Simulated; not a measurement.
Be2C (fluorite or antifluorite type, Fm-3m) under volume change, the unnamed program at the PBEsol level (PAW), scaled uniformly.

```tsv
V (Å³/atom)	E − E(relaxed) (meV/atom)	P (GPa)
6.071	40.0	22.89
6.271	16.9	14.19
6.472	4.0	6.62
6.672	0.0	0.00
6.872	3.7	-5.78
7.072	14.1	-10.84
7.272	30.5	-15.27
```

### Question
What does a third-order Birch–Murnaghan fit give for V₀, B₀ and B′?

### Answer
V₀ = 6.67 Å³/atom, B₀ = 206 GPa, B′ = 3.5.

Symmetry was held in the PBEsol relaxation.

Potentials: the earlier of the program's two PAW sets. The files were generated under PBE; for other functionals the program regenerates the frozen cores, and for LDA and PBEsol the local potential too.
